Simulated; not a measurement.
Input file for the unnamed code:

Unnamed-code input:
```yaml
crystal:
  lattice:
    - [2.2435261511, -3.793796225, 0.0]
    - [2.2435261511, 3.793796225, 0.0]
    - [0.0, 0.0, 4.5173508798]
  atoms:
    - { symbol: Ga, position: [0.6557194553, 0.3442805447, 0.4145532009] }
    - { symbol: Ga, position: [0.3442805447, 0.6557194553, 0.5854467991] }
    - { symbol: Ga, position: [0.8442805447, 0.1557194553, 0.9145532009] }
    - { symbol: Ga, position: [0.1557194553, 0.8442805447, 0.0854467991] }
kpoints:
  mp_grid: { grid: [11, 11, 9] }
hamiltonian:
  xc: r2scan
  pseudopotentials: { paw: { folder: ./paw }, kind: paw }
scf:
  occupations: { method: gaussian, width: 0.1 }
relax:
  f_tol: 0.01
  max_steps: 60
  cell: { stress_tol: 0.015 }
output: { eigenvalues: true }
```

Output (shortened):

```
Relaxation: its limit of steps is 60 (relax.max_steps)
Pseudopotentials: kind: paw
Pseudopotential: Ga, paw, valence charge 13
Functional definition: r2SCAN
Crystal: 4 atoms, lattice volume = 76.899 Å³
Basis set: ecut = 500 eV, 1949 PW (Γ), exchange–correlation on 144×144×144 points (64 copies of the dense FFT grid, shifted against one another)
Bands: 32, of which v1, the nominal top of the filled ones, is band 26 counted from 1 (25 counted from 0)
Symmetry: 8 space group operations
Space group: Cmce (ITA 64), of the structure as read, at distance tolerance 4.3e-5 Å
k-points: 180 of 1089
PAW frozen core: Ga, regenerated for the run's functional
Initial density: superposition of atomic densities (chi_scale 0.1, normalization cell)
Initial wavefunctions: pseudopotential atomic-orbital guess
Eigensolver: davidson
Functional: x = r2scan, c = r2scan; τ floored in thin density (d = 2e-4 eV/Å³)
all-band conjugate gradients solve this SCF's bands
SCF 1 converged in 8 iterations: F = -15161.086562 eV  dr2 = 4.45e-8
relax step   1: F+E_penalty+E_count = -15161.08656229 eV  Δ(F+E_penalty+E_count) = +0.000e0 eV  max|allowed force component| = 3.332e-2 eV/Å  Δτ_max = 0.0000 Å  P = +0.020 GPa  Ω = 76.899 Å³  (8 SCF iters, dr2 threshold 1.00e-7 eV, accepted)
density extrapolation: transplant  |δρ|_rms = 4.030e-2 e/Å³  SAD shift = 2.104e-2 e/Å³
Crystal: 4 atoms, lattice volume = 76.886 Å³
Initial density: handed on by an earlier stage of this run
Initial wavefunctions: those handed on with the density
SCF 2 converged in 5 iterations: F = -15161.086893 eV  dr2 = 5.03e-8
relax step   2: F+E_penalty+E_count = -15161.08689280 eV  Δ(F+E_penalty+E_count) = -3.305e-4 eV  max|allowed force component| = 4.977e-3 eV/Å  Δτ_max = 0.0024 Å  P = +0.032 GPa  Ω = 76.886 Å³  energy of the carried Pulay correction = +5.058e-6 eV  (5 SCF …
density extrapolation: transplant  |δρ|_rms = 4.030e-2 e/Å³  SAD shift = 1.792e-2 e/Å³
Crystal: 4 atoms, lattice volume = 76.929 Å³
SCF 3 converged in 6 iterations: F = -15161.086939 eV  dr2 = 1.26e-8
relax step   3: F+E_penalty+E_count = -15161.08693924 eV  Δ(F+E_penalty+E_count) = -4.644e-5 eV  max|allowed force component| = 1.852e-3 eV/Å  Δτ_max = 0.0020 Å  P = -0.008 GPa  Ω = 76.929 Å³  energy of the carried Pulay correction = -1.265e-5 eV  (6 SCF …
density extrapolation: transplant  |δρ|_rms = 4.030e-2 e/Å³  SAD shift = 2.538e-3 e/Å³
Crystal: 4 atoms, lattice volume = 76.914 Å³
Basis set: ecut = 500 eV, 1953 PW (Γ), exchange–correlation on 144×144×144 points (64 copies of the dense FFT grid, shifted against one another)
SCF 4 converged in 5 iterations: F = -15161.086945 eV  dr2 = 1.00e-9
relax step   4: F+E_penalty+E_count = -15161.08694486 eV  Δ(F+E_penalty+E_count) = -5.620e-6 eV  max|allowed force component| = 1.467e-3 eV/Å  Δτ_max = 0.0003 Å  P = +0.007 GPa  Ω = 76.914 Å³  energy of the carried Pulay correction = -6.431e-6 eV  (5 SCF …
density extrapolation: transplant  |δρ|_rms = 4.030e-2 e/Å³  SAD shift = 2.249e-3 e/Å³
Crystal: 4 atoms, lattice volume = 76.921 Å³
SCF 5 converged in 9 iterations: F = -15161.086946 eV  dr2 = 1.66e-12
relax step   5: F+E_penalty+E_count = -15161.08694595 eV  Δ(F+E_penalty+E_count) = -6.712e-6 eV  max|allowed force component| = 1.252e-4 eV/Å  Δτ_max = 0.0000 Å  P =  0.000 GPa  Ω = 76.921 Å³  energy of the carried Pulay correction = -9.096e-6 eV  (9 SCF iters, accepted)
Crystal: 4 atoms, lattice volume = 76.921 Å³
Initial wavefunctions: pseudopotential atomic-orbital guess (no wavefunctions were taken with the density)
SCF 6 converged in 6 iterations: F = -15161.086966 eV  dr2 = 1.56e-12
relax step   6: F+E_penalty+E_count = -15161.08696622 eV  Δ(F+E_penalty+E_count) = -2.027e-5 eV  max|allowed force component| = 1.193e-4 eV/Å  Δτ_max = 0.0000 Å  P =  0.000 GPa  Ω = 76.921 Å³  stress off target by 2.89e-3 GPa  SCF on the basis re-selected at …
SCF converged after 6 iterations
Stability not checked: this state was not tested for a lower state beside it, because too few of the mixer's solves of this state at the end of the SCF gave a …
Free energy (F): -15161.086966 eV
Harris-Foulkes:  -15161.086966 eV  (|F-HF|=5.46e-12)
Internal energy: -15161.083092 eV  (E = F + TS)
E sigma→0 (E₀):  -15161.085029 eV
Entropy (-TS):   -0.003875 eV (-0.969 meV/atom)
Fermi energy:    9.163090 eV
--- Per-component energies (eV) ---
  E_band       = -197.485376
  E_kinetic    = 443.264788
  E_local      = -5468.314836  (includes V_loc(G=0)·N_el)
  E_nonlocal   = -373.152497
  E_hartree    = 3540.935909
  E_xc         = -229.971626
  E_vxc        = -231.273311  (∫ρ·V_xc dr)
  E_paw        = -8011.861062  (= ΣΔE_a)
  E_vpaw       = -1662.554191  (= ΣTr[D̂ρ^β])
  E_aug_tail   = 0.000140  (compensation charges beyond the density's cutoff)
  E_vtau       = 12.672753  (kinetic-family band-sum trace: ∫τ·v_τ [+ j·A + Jᵃ·Aᵃ] dr)
  E_ewald      = -5059.371647
  E_core_change = -2.612261  (= ΣΔE_core)
  E_smearing   = -0.003875  (= −TS)
  E_closure    =  0.000000  (closes the sum)
  Σ components = -15161.086966   (vs F -15161.086966, Δ=0.00e0)
--- Forces (eV/Å), atoms counted from 1 ---
  atom   1  Ga     0.00000000     0.00011934     0.00002932
  atom   2  Ga     0.00000000    -0.00011934    -0.00002932
  atom   3  Ga     0.00000000    -0.00011934     0.00002932
  atom   4  Ga     0.00000000     0.00011934    -0.00002932
  max |Σ_I F_I| component: 1.73e-18 eV/Å
--- Stress (GPa, compression-positive) ---
       -0.002890       0.000000       0.000000
        0.000000       0.001037       0.000000
        0.000000       0.000000       0.001384
  P = ⅓ Tr σ = -0.0002 GPa (-0.002 kbar)
  The stress holds the Pulay correction. Without it, at fixed plane waves, as pw.x and ABINIT print it: P = -0.0665 GPa
  The stress includes an estimate of the error left by incomplete SCF convergence (largest component  0.0000 GPa …
--- Band table (eV; the first three rows and the last of 180) ---
  k-point 0: bands = ["-6.5118", "-6.4997", "-6.4592", "-6.4466", "-6.4304", "-6.4070", "-6.3341", "-6.2821", "-6.2532", "-6.2286", "-6.2221", "-6.2164", "-6.1996", "-6.1655", "-6.1334", "-6.0826", "-6.0212", "-6.0205", "-5.9828", "-5.8988", "-2.5412", …
  k-point 1: bands = ["-6.5058", "-6.5051", "-6.4542", "-6.4537", "-6.4301", "-6.4013", "-6.3359", "-6.3082", "-6.2416", "-6.2378", "-6.2275", "-6.2052", "-6.1854", "-6.1571", "-6.1472", "-6.0705", "-6.0211", "-6.0194", "-5.9841", "-5.9030", "-2.4447", …
  k-point 2: bands = ["-6.5100", "-6.4854", "-6.4664", "-6.4574", "-6.4286", "-6.3973", "-6.3418", "-6.3193", "-6.2734", "-6.2711", "-6.1956", "-6.1827", "-6.1702", "-6.1533", "-6.1458", "-6.0500", "-6.0203", "-6.0176", "-5.9881", "-5.9162", "-2.1552", …
  k-point 179: bands = ["-6.5372", "-6.5172", "-6.4490", "-6.4388", "-6.4379", "-6.4215", "-6.3890", "-6.3604", "-6.2699", "-6.2339", "-6.1741", "-6.1684", "-6.1210", "-6.1157", "-6.1060", "-6.0886", "-6.0206", "-6.0063", "-5.9719", "-5.9558", "0.6886", …
  band table: 32 of 32 bands, residual norms ≤ 1.0e-3 eV
--- Relaxed structure (5 steps of the walk, 4 accepted, 1 SCFs on fresh bases) ---
  F+E_penalty+E_count = -15161.08696622 eV   max|allowed force component| = 1.193e-4 eV/Å   (the final SCF, on the basis selected at the relaxed cell)
to start a new deck from the relaxed geometry:
  cell:  # Å, volume = 76.9207 Å³
    - [2.2369214982250964, -3.7986112649220964, 0.0]
    - [2.2369214982250964, 3.7986112649220964, 0.0]
    - [0.0, 0.0, 4.526238345626274]
  atoms:
    - { symbol: Ga, position: [0.6559970967333185, 0.3440029032666815, 0.4153522389022502] }
    - { symbol: Ga, position: [0.3440029032666815, 0.6559970967333185, 0.58464776109775] }
    - { symbol: Ga, position: [0.8440029032666816, 0.1559970967333184, 0.9153522389022501] }
    - { symbol: Ga, position: [0.1559970967333184, 0.8440029032666816, 0.08464776109774984] }
```

Cost: roughly 4 core-minutes on shared cores.

The r²SCAN relaxation kept the symmetry of its start. Spin–orbit coupling is left out wherever it is not named.

Potentials: the earlier of the program's two PAW sets. The files were generated under PBE; for other functionals the program regenerates the frozen cores, and for LDA and PBEsol the local potential too.

The unnamed code is a plane-wave DFT program.
